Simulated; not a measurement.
Data:

KNbO3:
```cif
data_KNbO3
_chemical_formula_sum 'K1 Nb1 O3'
_space_group_name_H-M_alt 'Pm-3m'
_space_group_IT_number 221
_space_group_name_Hall '-P 4 2 3'
_cell_length_a 4.02644
_cell_length_b 4.02644
_cell_length_c 4.02644
_cell_angle_alpha 90.000
_cell_angle_beta 90.000
_cell_angle_gamma 90.000
loop_
_atom_site_label
_atom_site_type_symbol
_atom_site_symmetry_multiplicity
_atom_site_Wyckoff_symbol
_atom_site_fract_x
_atom_site_fract_y
_atom_site_fract_z
_atom_site_occupancy
K1 K 1 a 0.00000 0.00000 0.00000 1
Nb1 Nb 1 b 0.50000 0.50000 0.50000 1
O1 O 3 c 0.00000 0.50000 0.50000 1
```

This is the PBE-relaxed structure.

### Question
All from plane-wave PAW PBE, unless another level is named. Estimate the band gap.

### Answer
1.53 eV (indirect).

### Question
Give the electron effective mass, band 3 of 3 at the edge.

### Answer
0.27 along [100], 0.27 along [110], 0.37 along [111] (mₑ).

### Question
Give the smallest direct gap on the standard path.

### Answer
2.18 eV.

### Question
Predict the valence-band maximum.

### Answer
at R.

### Question
Predict the weight of the conduction-edge state by species (Voronoi cells).

### Answer
Nb 73 %, O 25 %.

This is a known high-temperature phase of the composition, computed here at zero pressure and temperature. Symmetry was held in the PBE relaxation; its stability against distortions is not shown here. No spin polarisation was allowed. Scalar-relativistic: spin–orbit coupling is off unless named, which matters more the heavier the elements.

Potentials: the later of the program's two PAW sets.
